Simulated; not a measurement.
Relaxed-ion elastic tensor of TiO (rock salt, Fm-3m) in GPa (Voigt order), r²SCAN (plane waves, PAW); density 5.50 g/cm³, 9.64 Å³ per atom.

|  | 1 | 2 | 3 | 4 | 5 | 6 |
|---|---|---|---|---|---|---|
| 1 | 549 | 87.5 | 87.5 | 0.0 | 0.0 | 0.0 |
| 2 | 87.5 | 549 | 87.5 | 0.0 | 0.0 | 0.0 |
| 3 | 87.5 | 87.5 | 549 | 0.0 | 0.0 | 0.0 |
| 4 | 0.0 | 0.0 | 0.0 | 18.1 | 0.0 | 0.0 |
| 5 | 0.0 | 0.0 | 0.0 | 0.0 | 18.1 | 0.0 |
| 6 | 0.0 | 0.0 | 0.0 | 0.0 | 0.0 | 18.1 |

Q: Is the crystal mechanically stable?

A: Yes: the smallest eigenvalue of C is 18.1 GPa.

Q: Work out the Voigt and Reuss bounds. Is their mean of use?

A: K_V = 241, K_R = 241; G_V = 103, G_R = 28.6 GPa. The bounds lie so far apart that a Hill average or a Debye temperature from it would say little.

The workflow started from an entry of the Crystallography Open Database (COD), which files this formula under 2 space groups. Its standing as an ambient phase is unchecked. The cell was relaxed with r²SCAN under the symmetry of its start; of distortions, only those at the zone centre were tested. No spin polarisation was allowed. As this level gives no gap, shear constants depend on the k-mesh and smearing (Fermi–Dirac, 0.1 eV here).

Potentials: the later of the program's two PAW sets.
